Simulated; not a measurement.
C:
```cif
data_C12
_chemical_formula_sum 'C12'
_space_group_name_H-M_alt 'P41212'
_space_group_IT_number 92
_space_group_name_Hall 'P 4abw 2nw'
_cell_length_a 3.80193
_cell_length_b 3.80193
_cell_length_c 4.68110
_cell_angle_alpha 90.000
_cell_angle_beta 90.000
_cell_angle_gamma 90.000
loop_
_atom_site_label
_atom_site_type_symbol
_atom_site_symmetry_multiplicity
_atom_site_Wyckoff_symbol
_atom_site_fract_x
_atom_site_fract_y
_atom_site_fract_z
_atom_site_occupancy
C1 C 4 a 0.42430 0.42430 0.00000 1
C2 C 8 b 0.12087 0.33332 0.21640 1
```

Relaxed at zero pressure with PBE (plane waves, PAW).

### Question
The volume is lowered by 6 % and shape and atoms relax at that volume. What pressure results, and how do the axes share the change?

### Answer
27.5 GPa; a -1.8 %, b -1.8 %, c -2.4 %; the energy rises by 28 meV/atom.

### Question
The gap sampled on the k-mesh is 4.98 eV before. And after?

### Answer
5.07 eV.

### Question
Give the new structure.

### Answer

Space group P4₁2₁2 (No. 92); a = b = 3.7316 Å, c = 4.5677 Å, α = β = γ = 90.00°

| atom | site | symmetry | x | y | z |
|---|---|---|---|---|---|
| C | 4a | ..2 | 0.4240 | 0.4240 | 0.0000 |
| C | 8b | 1 | 0.1205 | 0.3333 | 0.2192 |

The phase is kept; no other phase was compared at this pressure.

Space group P4_12_12. The start of the workflow was typed in or built on a structure type; neither database checked (COD, Materials Project) lists it. It is not the phase usual at ambient conditions (space group No. 194, 227). The PBE relaxation kept the symmetry of its start; its stability against distortions is not shown here. The volume moved by 26 % from the start of the relaxation.

Potentials: the later of the program's two PAW sets.
